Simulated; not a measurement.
La₂O₃ (space group P-3m1)

```xyz
5
Lattice="3.9062 0.0000 0.0000 -1.9531 3.3828 0.0000 0.0000 0.0000 6.0399" Properties=species:S:1:pos:R:3 pbc="T T T"
La     1.9531     1.1276     1.4820
La     0.0000     2.2552     4.5579
O      0.0000     2.2552     2.1380
O      1.9531     1.1276     3.9019
O      0.0000     0.0000     0.0000
```

The slice is a (0001) plane (indices of the conventional cell) through the point (0.333, 0.667, 0.755) (fractional), spanned by u = [110] and v = [1 -1 0] in vectors of this cell: u (3.91 Å) and v (6.77 Å, at 90° to u). It covers one period; positions are fractions (u, v).

All values below come from PBEsol (plane waves to 420 eV, PAW, scalar-relativistic). k mesh 8×8×5. Inside the PAW spheres the values are not all-electron values, and peaks at nuclei hang on which shells count as valence. La2O3 is run without spin polarisation. La2O3 was relaxed with its symmetry unable to fall. The relaxation of La2O3 began in C2/m and ended in this group.

Sketch the density of the highest valence band (whole band, smooth part) on this plane as a map.


```
|       .      |
|..   .:-:.   .|
|.   .:+#+:.   |
|    .-#@#-.   |
|     :+#+:    |
|     .:-:.    |
|       .      |
|              |
|              |
|     .. ..    |
|    ..   ..   |
|     .   .    |
|.             |
|-:.   ...   .:|
|#+:.   .   .:+|
|@#-.       .-#|
|#+:         :+|
|-:.         .:|
|.             |
|              |
|              |
| ..         ..|
|  ..       .. |
|  .         . |
```
Scale: ten equal steps from 0.000 (start of ' ') to 0.116 (end of '@'), in the order ' .:-=+*#%@'. Values: density of the highest valence band (whole band, smooth part) in e/Å³. The map has 14 points along u (one character each, u = 0 at the left) and 24 along v (v = 0 in the bottom row).
